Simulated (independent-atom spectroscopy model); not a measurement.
# Electron backscattering and penetration of TbTiGe

Material: TbTiGe, density 7.45 g/cm³ (from a cell in the Crystallography Open Database). Monte Carlo simulation with 6000 electron tracks, free-atom Dirac elastic cross sections and the Joy-Luo stopping power; no straggling, secondaries or channelling.

Beam tilt 45° from the normal.

```tsv
beam (keV)	backscatter coefficient	mean exit energy / beam energy	depth holding 99 % of tracks (nm)	median deposition depth (nm)	radius holding 90 % of exits (nm)
3	0.45	0.73	67	17	38
5	0.46	0.74	140	36	80
25	0.50	0.77	1700	480	1000
```

Run: 0.79 s of CPU time on 1 thread of Intel(R) Xeon(R) Processor @ 2.60GHz (shared host), peak memory 0.87 GiB.
